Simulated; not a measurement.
# Does relaxation matter for the field gradients of PtSe2?

Start: an entry of the Crystallography Open Database (COD) (the entry's cell lengths or inner coordinates differ somewhat from later room-temperature determinations).

```xyz
3
Lattice="3.7240 0.0000 0.0000 -1.8620 3.2251 0.0000 0.0000 0.0000 5.0620" Properties=species:S:1:pos:R:3 pbc="T T T"
Pt    0.0000    0.0000    0.0000
Se    0.0000    2.1501    1.2655
Se    1.8620    1.0750    3.7965
```

Sites (sets of like atoms) are named by element and the number of their first atom in this list.

Computed with an electronic-structure code: DFT, PBE, plane waves and PAW, scalar-relativistic, 420 eV cutoff, Γ-centred 10×10×7 k-points, Fermi–Dirac smearing 0.05 eV.

The largest force at the start is 0.56 eV/Å. Relaxing the ions at fixed cell moves them by 0.047 Å at most (atom 2, Se) and 0.038 Å rms.

```json
{"site": "Pt", "atom": "1", "moved (Å)": "0.000", "first shell before": "6 Se at 2.49 Å", "first shell after": "6 Se at 2.52 Å", "V_zz before (10²¹ V/m²)": "8.85", "η before": "0.00"}
{"site": "Se", "atom": "2", "moved (Å)": "0.047", "first shell before": "3 Pt at 2.49 Å", "first shell after": "3 Pt at 2.52 Å", "V_zz before (10²¹ V/m²)": "-5.28", "η before": "0.00"}
```

Task: How do the gradients change?

Result: 

```tsv
site	atom	V_zz after	η after	change of V_zz
Pt	1	8.83	0.00	-0.02
Se	2	-3.00	0.00	+2.28
```

The largest change of V_zz is on Se, from -5.28 to -3.00. In per cent, |V_zz| changes by 0 on Pt, -43 on Se (all sites that start above 2).

With no gap above 0.1 eV, as in a metal, the gradients can converge slowly in k. Spin–orbit coupling is left out, which by the program's warning shifts gradients at and beside heavy atoms such as Pt by some per cent, and by up to a factor of two.
Before: At this cell the PBE pressure is 7 GPa, so with PBE the cell would grow if it were relaxed.
After: At this cell the principal stresses reach 5 GPa in size with PBE, which can matter for small gradients.

Timing: of two timed runs behind this (inputs of 3 atoms), the shorter needed 10 s of wall time and the longer 22 s, on one thread of Arm Neoverse V2. Launch command: `dft run input.yaml --threads 1 --pin off --max-ram 3072MiB --backend cpu --events-out ev --progress --plain --runs-dir out`. The hosts were shared with other jobs. The program was a development build.
